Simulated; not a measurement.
A run. Input:

Input:
```yaml
crystal:
  lattice:
    - [0.0, 2.9372013301, 2.9372013301]
    - [2.9372013301, 0.0, 2.9372013301]
    - [2.9372013301, 2.9372013301, 0.0]
  atoms:
    - { symbol: Sc, position: [0.5, 0.5, 0.5] }
    - { symbol: Bi, position: [0.0, 0.0, 0.0] }
kpoints:
  mp_grid: { grid: [12, 12, 12] }
  band_path:
    path:
      - [[0.0, 0.0, 0.0], [0.5, 0.0, 0.5], [0.625, 0.25, 0.625]]  # Γ-X-U
      - [[0.375, 0.375, 0.75], [0.0, 0.0, 0.0], [0.5, 0.5, 0.5], [0.5, 0.25, 0.75], [0.5, 0.0, 0.5]]  # K-Γ-L-W-X
    npoints: 18
basis: { xc_grid: 2 }
hamiltonian:
  xc: lda
  pseudopotentials: { kind: paw }
scf:
  n_extra_bands: 8
  convergence: { dr2_threshold: 0.0000000001 }
  occupations: { method: gaussian, width: 0.1 }
checkpoint: { write: metal.run }
output:
  forces: true
  stress: true
  eigenvalues: true
  cutoff_correction: 700 eV
  dos:
    e_range: [-15.0, 12.0]
    de: 0.05
    nscf_kmesh: { grid: [18, 18, 18] }
    projected: { site_lists: { cell: [Bi, Sc] } }
```

Output (shortened):

```
Pseudopotential: Sc, paw, valence charge 11
Pseudopotential: Bi, paw, valence charge 15
Functional definition: SPW92
Crystal: 2 atoms, lattice volume = 50.679 Å³
Basis set: ecut = 420 eV, 965 PW (Γ), exchange–correlation on 60×60×60 points (8 copies of the dense FFT grid, shifted against one another)
Bands: 21, of which v1, the nominal top of the filled ones, is band 13 counted from 1 (12 counted from 0)
Symmetry: 48 space group operations
Space group: Fm-3m (ITA 225), of the structure as read, at distance tolerance 3.7e-5 Å
k-points: 72 of 1728
SCF iter   1: F=—  HF=-14176.441626 eV  |F-HF|=—  |Δ(HF+E_count)|=         —  Δρ=5.38e-3  dr2=1.38e-2  ethr=1.77e-3  ⟨swp⟩=5.3  Hψ=7067  notcnv=0
preconditioner: auto → Kerker (q_TF=auto, 2.441 Å⁻¹)
SCF iter   2: F=—  HF=-14176.439441 eV  |F-HF|=—  |Δ(HF+E_count)|=   2.18e-3  Δρ=2.89e-3  dr2=4.41e-3  ethr=5.30e-5  ⟨swp⟩=1.0  Hψ=2088  notcnv=0
SCF iter   3: F=—  HF=-14176.438508 eV  |F-HF|=—  |Δ(HF+E_count)|=   9.34e-4  Δρ=2.99e-4  dr2=7.18e-5  ethr=1.69e-5  ⟨swp⟩=2.0  Hψ=1525  notcnv=0
SCF iter   4: F=—  HF=-14176.438499 eV  |F-HF|=—  |Δ(HF+E_count)|=   9.05e-6  Δρ=5.49e-5  dr2=1.65e-6  ethr=2.76e-7  ⟨swp⟩=2.0  Hψ=1610  notcnv=0
SCF iter   5: F=—  HF=-14176.438496 eV  |F-HF|=—  |Δ(HF+E_count)|=   2.19e-6  Δρ=1.45e-5  dr2=1.48e-7  ethr=6.35e-9  ⟨swp⟩=2.3  Hψ=2001  notcnv=0
SCF iter   6: F=—  HF=-14176.438496 eV  |F-HF|=—  |Δ(HF+E_count)|=   2.34e-8  Δρ=3.45e-6  dr2=6.01e-9  ethr=5.69e-10  ⟨swp⟩=2.0  Hψ=1574  notcnv=0
SCF iter   7: F=—  HF=-14176.438496 eV  |F-HF|=—  |Δ(HF+E_count)|=  7.00e-10  Δρ=8.53e-7  dr2=5.26e-10  ethr=2.31e-11  ⟨swp⟩=2.1  Hψ=1927  notcnv=0
SCF iter   8: F=-14176.438496 eV  HF=-14176.438496 eV  |F-HF|=1.09e-11  |Δ(HF+E_count)|=  7.64e-11  Δρ=1.97e-7  dr2=1.67e-11  ethr=1.00e-12  ⟨swp⟩=8.8  Hψ=6377  notcnv=0
SCF 1 converged in 8 iterations: F = -14176.438496 eV  dr2 = 1.67e-11
NSCF: frozen V_eff on 110 k-points
NSCF: frozen V_eff on 195 k-points
SCF converged after 8 iterations
Free energy (F): -14176.438496 eV
Harris-Foulkes:  -14176.438496 eV  (|F-HF|=1.09e-11)
Internal energy: -14176.436204 eV  (E = F + TS)
E sigma→0 (E₀):  -14176.437350 eV
Entropy (-TS):   -0.002293 eV (-1.146 meV/atom)
Estimated correction to a cutoff of 700 eV: -0.001758 eV
Fermi energy:    11.514570 eV
--- Per-component energies (eV) ---
  E_band       = -225.234914
  E_kinetic    = 569.055522
  E_local      = -2219.521642  (includes V_loc(G=0)·N_el)
  E_nonlocal   = 647.565268
  E_hartree    = 729.768422
  E_xc         = -254.950576
  E_vxc        = -275.146095  (∫ρ·V_xc dr)
  E_paw        = -11263.615548  (= ΣΔE_a)
  E_vpaw       = -406.724311  (= ΣTr[D̂ρ^β])
  E_aug_tail   = -0.000501  (compensation charges beyond the density's cutoff)
  E_ewald      = -2385.037186
  E_core_change = 0.300038  (= ΣΔE_core)
  E_smearing   = -0.002293  (= −TS)
  E_closure    = 0.000000  (closes the sum)
  Σ components = -14176.438496   (vs F -14176.438496, Δ=0.00e0)
  [band-id]    e_kinetic+e_local+e_nonlocal+2·e_hartree+e_vxc+e_vpaw+e_augmentation_tail = -225.234915   (vs E_band -225.234914, Δ=-2.84e-7)
--- Forces (eV/Å), atoms counted from 1 ---
  atom   1  Sc     0.00000000     0.00000000     0.00000000
  atom   2  Bi     0.00000000     0.00000000     0.00000000
  max |Σ_I F_I| component: 0.0 eV/Å
--- Stress (GPa, compression-positive) ---
       -0.003463       0.000000       0.000000
        0.000000      -0.003463       0.000000
        0.000000       0.000000      -0.003463
  P = ⅓ Tr σ = -0.0035 GPa (-0.035 kbar)
--- Band table (eV; the first three rows and the last of 72) ---
  k-point 0: bands = ["-37.9155", "-16.8292", "-16.8292", "-16.8292", "-10.6027", "-10.6027", "-10.5366", "-10.5366", "-10.5366", "-0.4554", "12.2316", "12.2316", "12.2316", "12.7294", "12.7294", "12.9589", "12.9589", "12.9589", "15.4320", "18.4592", "21.8019"]
  k-point 1: bands = ["-37.9153", "-16.8325", "-16.8305", "-16.8305", "-10.5999", "-10.5999", "-10.5358", "-10.5351", "-10.5351", "-0.3827", "11.5618", "11.9059", "11.9059", "12.3986", "12.3986", "12.8680", "13.7290", "13.7290", "16.1509", "18.5200", "21.1540"]
  k-point 2: bands = ["-37.9147", "-16.8416", "-16.8341", "-16.8341", "-10.5924", "-10.5924", "-10.5336", "-10.5309", "-10.5309", "-0.1728", "10.2418", "11.2118", "11.2118", "12.5078", "12.5078", "12.8553", "14.6354", "14.6354", "17.0502", "18.7700", "20.5383"]
  k-point 71: bands = ["-37.9119", "-16.8564", "-16.8556", "-16.8556", "-10.6002", "-10.5663", "-10.5229", "-10.5229", "-10.4969", "1.1204", "8.5576", "8.5576", "9.1390", "13.1643", "13.1643", "13.5790", "13.6012", "14.0675", "18.8346", "19.3740", "20.1674"]
```

Cost: roughly 15 core-seconds on shared cores.

The first step of the workflow began from a Materials Project structure, measured or hypothetical; the Crystallography Open Database copy checked does not list it. The cell is ScBi in the rock-salt structure. Whether it is the stable phase at ambient conditions was not checked. The LDA relaxation kept the symmetry of its start; of distortions, only those at the zone centre were tested. No spin polarisation was allowed. Scalar-relativistic: spin–orbit coupling is off unless named, which matters more the heavier the elements.

Potentials: the later of the program's two PAW sets.

The program is a plane-wave DFT code.
